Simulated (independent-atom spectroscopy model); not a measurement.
Angle-resolved photoemission from 0.42 nm HfO₂ on Al₂O₃

Calculated: angle-resolved photoelectron peak ratio of a uniform film on a substrate, with effective attenuation lengths from TPP-2M inelastic mean free paths (nominal band gaps) corrected for elastic scattering by the single-scattering albedo, Dirac-Hartree-Slater cross sections, magic-angle geometry in the dipole approximation. Angles are from the surface normal. Film HfO₂ (9.3 g/cm³) on Al₂O₃ (3.95 g/cm³), photon energy 1486.7 eV, peaks Hf 4d5/2 (film) and Al 2s (substrate).

Attenuation lengths: 1.68 nm for the film peak in the film, 1.78 nm for the substrate peak in the film and 2.81 nm in the substrate.

The ratio is R = R∞·[1 − exp(−d/(L_f cos θ))]/exp(−d/(L_s cos θ)), with L_f and L_s the first two lengths and R∞ = 4.001 the ratio of the bulk signals, which holds the third.

```
emission angle (°)  film/substrate ratio
                 0                  1.12
                10                  1.14
                20                  1.20
                30                  1.31
                40                  1.51
                45                  1.66
                50                  1.86
                55                  2.13
```
